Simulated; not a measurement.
SiO$_{2}$:
```cif
data_O4Si2
_chemical_formula_sum 'Si2 O4'
_space_group_name_H-M_alt 'P42/mnm'
_space_group_IT_number 136
_space_group_name_Hall '-P 4n 2n'
_cell_length_a 4.18037
_cell_length_b 4.18037
_cell_length_c 2.66148
_cell_angle_alpha 90.000
_cell_angle_beta 90.000
_cell_angle_gamma 90.000
loop_
_atom_site_label
_atom_site_type_symbol
_atom_site_symmetry_multiplicity
_atom_site_Wyckoff_symbol
_atom_site_fract_x
_atom_site_fract_y
_atom_site_fract_z
_atom_site_occupancy
Si1 Si 2 a 0.00000 0.00000 0.00000 1
O1 O 4 f 0.30628 0.30628 0.00000 1
```

Relaxed at zero pressure with DFT-HSE06 with PAW potentials.

Question: The volume is raised by 9 % and shape and atoms relax at that volume. What pressure results, and how do the axes share the change?

Answer: -19.9 GPa; a 3.9 %, b 3.9 %, c 0.9 %; the energy rises by 49 meV/atom.

Question: The gap sampled on the k-mesh is 7.77 eV before. And after?

Answer: 6.57 eV.

Question: Give the new structure.

Answer: 
Space group P4₂/mnm (No. 136); a = b = 4.3446 Å, c = 2.6858 Å, α = β = γ = 90.00°

```csv
atom,site,symmetry,x,y,z
Si,2a,m.mm,0.0000,0.0000,0.0000
O,4f,m.2m,0.3116,0.3116,0.0000
```

The phase is kept; no other phase was compared at this pressure.

Space group P4_2/mnm (rutile). This is a known high-pressure phase of the composition, computed here at zero pressure and temperature. The HSE06 relaxation kept the symmetry of its start; whether a distortion lowers the energy is not shown.

Potentials: the earlier of the program's two PAW sets. The files were generated under PBE; for other functionals the program regenerates the frozen cores, and for LDA and PBEsol the local potential too.
